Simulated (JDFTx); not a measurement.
An input for a modified build of JDFTx (SnO2(001), linear PCM (GLSSA13), water, 2 M KCl; bohr, hartree) and the course of its log:

```
lattice \
  6.1244133973 0.0000000000 0.0000000000 \
  0.0000000000 9.0480086847 0.0000000000 \
  0.0000000000 0.0000000000 47.2431531156
coords-type Lattice
ion O 0.0000000000 0.6430703561 -0.1883227118 0
ion O 0.0000000000 0.2695023817 -0.1135349478 0
ion O 0.5000000000 0.7876258986 -0.0832786155 0
ion O 0.5000000000 0.2081500000 -0.0138288740 0
ion O 0.0000000000 0.7081500000 0.0138288740 0
ion O 0.0000000000 0.2876258986 0.0832786155 0
ion O 0.5000000000 0.7695023817 0.1135349478 0
ion O 0.5000000000 0.1430703561 0.1883227118 0
ion Sn 0.5000000000 0.5119095857 -0.1464485807 0
ion Sn 0.0000000000 0.0000000000 -0.0486658000 0
ion Sn 0.5000000000 0.5000000000 0.0486658000 0
ion Sn 0.0000000000 0.0119095857 0.1464485807 0
ion-species pseudo/o_pbe_v1.2.upf
ion-species pseudo/sn_pbe_v1.4.upf
elec-cutoff 20 100
elec-ex-corr gga-PBE
coulomb-interaction Slab 001
coulomb-truncation-embed 0 0 0
kpoint-folding 6 4 1
elec-smearing Fermi 0.003
elec-n-bands 61
target-mu -0.161330
electronic-scf nIterations 100 energyDiffThreshold 1e-07
fluid LinearPCM
pcm-variant GLSSA13
fluid-solvent H2O
fluid-cation K+ 2
fluid-anion Cl- 2
fluid-minimize nIterations 400 knormThreshold 1e-12
wavefunction read f0.wfns
elec-initial-eigenvals f0.eigenvals
elec-initial-fillings read f0.fillings
fluid-initial-state f0.fluidState
dump-name f0_u1.$VAR
dump End State Ecomponents EigStats BandEigs Forces ElecDensity IonicPositions Fillings Kpoints Dtot FluidDebug BoundCharge FluidDensity
```

```
[one cycle in 5 is shown, and the last three; fluid-solver lines are left out]
	FillingsUpdate:  mu: -0.161330000  nElectrons: 104.073453
SCF: Cycle:  0   G: -391.707036810480190   dG: +2.611e-04   |Residual|: 5.817e-03   |deigs|: 4.907e-09
	FillingsUpdate:  mu: -0.161330000  nElectrons: 104.045107
SCF: Cycle:  5   G: -391.707628140558029   dG: -2.549e-05   |Residual|: 8.520e-04   |deigs|: 7.650e-04
	FillingsUpdate:  mu: -0.161330000  nElectrons: 104.053335
SCF: Cycle: 10   G: -391.707689475814561   dG: -7.945e-06   |Residual|: 2.758e-04   |deigs|: 2.306e-04
	FillingsUpdate:  mu: -0.161330000  nElectrons: 104.059076
SCF: Cycle: 15   G: -391.707715529605309   dG: -3.378e-06   |Residual|: 1.533e-04   |deigs|: 9.788e-05
	FillingsUpdate:  mu: -0.161330000  nElectrons: 104.059944
SCF: Cycle: 20   G: -391.707721432419362   dG: +1.576e-06   |Residual|: 1.728e-04   |deigs|: 4.357e-05
	FillingsUpdate:  mu: -0.161330000  nElectrons: 104.059794
SCF: Cycle: 25   G: -391.707722342785360   dG: -2.320e-06   |Residual|: 1.724e-04   |deigs|: 1.365e-04
	FillingsUpdate:  mu: -0.161330000  nElectrons: 104.061030
SCF: Cycle: 30   G: -391.707731331860145   dG: +7.273e-07   |Residual|: 2.036e-04   |deigs|: 2.084e-05
	FillingsUpdate:  mu: -0.161330000  nElectrons: 104.058667
SCF: Cycle: 35   G: -391.707713995505060   dG: +2.937e-06   |Residual|: 1.749e-04   |deigs|: 6.201e-05
	FillingsUpdate:  mu: -0.161330000  nElectrons: 104.057737
SCF: Cycle: 40   G: -391.707709344980685   dG: +1.006e-06   |Residual|: 1.944e-04   |deigs|: 6.982e-05
	FillingsUpdate:  mu: -0.161330000  nElectrons: 104.058297
SCF: Cycle: 45   G: -391.707712630190940   dG: -5.244e-06   |Residual|: 1.532e-04   |deigs|: 1.649e-04
	FillingsUpdate:  mu: -0.161330000  nElectrons: 104.059223
SCF: Cycle: 50   G: -391.707719081533696   dG: +4.203e-06   |Residual|: 2.073e-04   |deigs|: 1.097e-04
	FillingsUpdate:  mu: -0.161330000  nElectrons: 104.058927
SCF: Cycle: 55   G: -391.707715172137000   dG: -3.738e-06   |Residual|: 1.601e-04   |deigs|: 1.022e-04
	FillingsUpdate:  mu: -0.161330000  nElectrons: 104.059658
SCF: Cycle: 60   G: -391.707720019191356   dG: -8.654e-07   |Residual|: 1.998e-04   |deigs|: 2.410e-05
	FillingsUpdate:  mu: -0.161330000  nElectrons: 104.057738
SCF: Cycle: 65   G: -391.707708741449437   dG: +6.921e-07   |Residual|: 2.019e-04   |deigs|: 1.647e-05
	FillingsUpdate:  mu: -0.161330000  nElectrons: 104.062661
SCF: Cycle: 70   G: -391.707741984952293   dG: -4.772e-07   |Residual|: 2.544e-04   |deigs|: 4.379e-05
	FillingsUpdate:  mu: -0.161330000  nElectrons: 104.063014
SCF: Cycle: 75   G: -391.707746354224184   dG: -5.058e-06   |Residual|: 2.703e-04   |deigs|: 1.967e-04
	FillingsUpdate:  mu: -0.161330000  nElectrons: 104.064169
SCF: Cycle: 80   G: -391.707761063478927   dG: +1.709e-05   |Residual|: 3.839e-04   |deigs|: 3.378e-04
	FillingsUpdate:  mu: -0.161330000  nElectrons: 104.062935
SCF: Cycle: 85   G: -391.707743387452069   dG: -1.189e-05   |Residual|: 2.307e-04   |deigs|: 3.982e-04
	FillingsUpdate:  mu: -0.161330000  nElectrons: 104.063073
SCF: Cycle: 90   G: -391.707748114438914   dG: +3.569e-06   |Residual|: 3.467e-04   |deigs|: 2.547e-04
	FillingsUpdate:  mu: -0.161330000  nElectrons: 104.064234
SCF: Cycle: 95   G: -391.707758025545388   dG: -4.970e-06   |Residual|: 3.495e-04   |deigs|: 1.204e-04
	FillingsUpdate:  mu: -0.161330000  nElectrons: 104.065044
SCF: Cycle: 97   G: -391.707767681784333   dG: -4.245e-06   |Residual|: 3.862e-04   |deigs|: 5.739e-05
	FillingsUpdate:  mu: -0.161330000  nElectrons: 104.062088
SCF: Cycle: 98   G: -391.707736398375857   dG: +3.128e-05   |Residual|: 3.644e-04   |deigs|: 4.716e-04
	FillingsUpdate:  mu: -0.161330000  nElectrons: 104.062188
SCF: Cycle: 99   G: -391.707733844481368   dG: +2.554e-06   |Residual|: 3.400e-04   |deigs|: 6.542e-05
SCF: None of the convergence criteria satisfied after 100 iterations.
IonicMinimize: Iter:   0  G: -391.707733844481368  |grad|_K:  0.000e+00
IonicMinimize: Converged (|grad|_K<1.000000e-04).
```

This run gave no converged result. The electronic loop ended without meeting its threshold, so the last energy, electron count and forces aren't results.
